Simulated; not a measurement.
# Molecular dynamics of CmAs (rocksalt structure)

Method: PBEsol, scalar-relativistic; collinear spin; PAW, 420 eV, 4×4×4 k-mesh, Gaussian smearing of 0.05 eV; PAW files: the program's generated set soft_2.

The start was a prototype's sites filled with these elements; the Crystallography Open Database holds the compound in this structure.

A 2×2×1 supercell of the relaxed crystal (8 atoms) starts from its ideal positions with Maxwell–Boltzmann velocities for 600 K; NVE (no thermostat), time step 3.0 fs.

```yaml
crystal:
  lattice:
    - [0.0, 5.821168165, 5.821168165]
    - [5.821168165, 0.0, 5.821168165]
    - [2.9105840825, 2.9105840825, 0.0]
  atoms:
    - { symbol: Cm, position: [0.25, 0.25, 0.5], spin: 7.33 }
    - { symbol: As, position: [0.0, 0.0, 0.0] }
    - { symbol: Cm, position: [0.25, 0.75, 0.5], spin: 7.33 }
    - { symbol: As, position: [0.0, 0.5, 0.0] }
    - { symbol: Cm, position: [0.75, 0.25, 0.5], spin: 7.33 }
    - { symbol: As, position: [0.5, 0.0, 0.0] }
    - { symbol: Cm, position: [0.75, 0.75, 0.5], spin: 7.33 }
    - { symbol: As, position: [0.5, 0.5, 0.0] }
basis:
  ecutwfc: 420
  ecutrho_ratio: 4
kpoints:
  mp_grid: { grid: [4, 4, 4] }
hamiltonian:
  xc: pbesol
scf:
  occupations: { method: gaussian, width: 0.05 }
  lower_state_search: "off"
output:
  forces: true
  stress: true
  eigenvalues: true
  populations: true
magnetization:
  spin_polarized: true
md:
  timestep: 3.0
  n_steps: 40
  ensemble: nve
  temperature: 600
  initial_velocities: maxwell_boltzmann
  seed: 296103
  masses: [{ species: Cm, mass: 247.0 }]
```

Launched as:
```sh
dft run input.yaml --threads 8 --pin off --max-ram 12288MiB --backend cpu --events-out ev --progress --plain --runs-dir out
```

Q: How do temperature, potential energy and pressure develop over the first steps?

A: Kinetic energy flows into the lattice: the temperature goes from 600 K to a minimum of 104 K at 60 fs and stands at 360 K after 120 fs, with the potential energy 27 meV/atom over the start. All atoms start at the bottom of their wells, so equipartition hands about half of the kinetic energy to the potential: the mean over the second half of the steps is 266 K against 300 K for an even split. The run is far too short for thermal averages. The temperature counts 3N − 3 degrees of freedom, and the pressure holds the kinetic part.

```tsv
t (fs)	T (K)	E_pot − E_pot(0) (meV/atom)	P (GPa)	rms shift (Å)	drift of the conserved energy (meV/atom)
0.0	600	0.0	0.30	0.000	0.00
6.0	586	1.6	0.32	0.020	0.00
12.0	547	6.0	0.39	0.040	0.02
18.0	489	12.6	0.48	0.058	0.03
24.0	416	20.8	0.60	0.075	0.04
30.0	337	29.8	0.74	0.091	0.05
36.0	260	38.6	0.89	0.103	0.07
42.0	192	46.2	1.02	0.114	0.08
48.0	141	52.0	1.11	0.122	0.09
54.0	111	55.4	1.15	0.127	0.09
60.0	104	56.2	1.15	0.129	0.09
66.0	118	54.6	1.11	0.129	0.08
72.0	150	51.0	1.03	0.127	0.07
78.0	194	46.0	0.93	0.124	0.06
84.0	243	40.4	0.82	0.120	0.05
90.0	291	34.9	0.71	0.115	0.04
96.0	332	30.3	0.61	0.112	0.03
102.0	362	26.9	0.53	0.110	0.03
108.0	377	25.2	0.48	0.110	0.02
114.0	376	25.3	0.48	0.112	0.03
120.0	360	27.2	0.50	0.115	0.03
```

Q: At t = 120.0 fs the atoms stand as follows. Give the forces (eV/Å).
```xyz
8
Lattice="0.000 5.821 5.821 5.821 0.000 5.821 2.911 2.911 0.000" Properties=species:S:1:pos:R:3 pbc="T T T"
Cm    2.914    3.016    2.909
As    0.094   -0.054    0.002
Cm    5.897    2.867    5.786
As    2.868    0.043    2.874
Cm    2.968    5.702    5.855
As   -0.059    3.047    2.881
Cm    5.669    5.843    8.750
As    2.970    2.901    5.835
```

A: 
```
atom     Fx     Fy     Fz
 Cm1  -0.34  -0.09  -0.04
 As2  -0.33   0.08   0.05
 Cm3  -0.12   0.14   0.27
 As4  -0.16   0.08   0.26
 Cm5  -0.11   0.75  -0.51
 As6   0.14  -0.69   0.12
 Cm7   0.96   0.10  -0.04
 As8  -0.05  -0.36  -0.11
```

It ran for 11 min on 8 threads of Arm Neoverse V2, on a shared host, peak memory 1.7 GiB.

Without a U the 5f levels of Cm lie too near the Fermi level, so their share of the states there, and what hangs on it, is overstated. Scalar-relativistic only: spin–orbit splittings of the heavy atoms' levels are missing. The k-mesh is coarse, so small energy differences aren't converged.
